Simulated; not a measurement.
WS$_{2}$:
Space group R3m, hexagonal axes (No. 160); a = 3.130 Å, b = 3.130 Å, c = 18.178 Å, α = 90.00°, β = 90.00°, γ = 120.00°

```json
[
 {"atom": "W", "site": "3a", "symmetry": "3m", "x": "0.0000", "y": "0.0000", "z": "0.0007"},
 {"atom": "S", "site": "3a", "symmetry": "3m", "x": "0.0000", "y": "0.0000", "z": "0.4199"},
 {"atom": "S", "site": "3a", "symmetry": "3m", "x": "0.0000", "y": "0.0000", "z": "0.2482"}
]
```
(The calculation used a cell of 3 atoms; values per cell refer to that cell.)

Relaxed with LDA.

Decompose the optical modes at the zone centre into irreducible representations, and say which are infrared and Raman allowed.

Point group 3m: Γ_opt = 2A1 + 2E. Infrared: A1, E. Raman: A1, E.

Assign frequencies (DFPT, the unnamed program at the LDA level (PAW); without the LO–TO term).

E 301, E 358, A1 423, A1 438 cm⁻¹.

The first step of the workflow began from a Materials Project structure, measured or hypothetical; the Crystallography Open Database files this formula in space group No. 160, but the cells were not matched. It is not the phase usual at ambient conditions (space group No. 194). The LDA relaxation kept the symmetry of its start; whether a distortion lowers the energy is not shown. No spin polarisation was allowed. A crystal of weakly bound layers computed without a dispersion correction: the cell and the soft elastic constants depend strongly on that. Scalar-relativistic: spin–orbit coupling is off unless named, which matters more the heavier the elements.

Potentials: the earlier of the program's two PAW sets. The files were generated under PBE; for other functionals the program regenerates the frozen cores, and for LDA and PBEsol the local potential too.
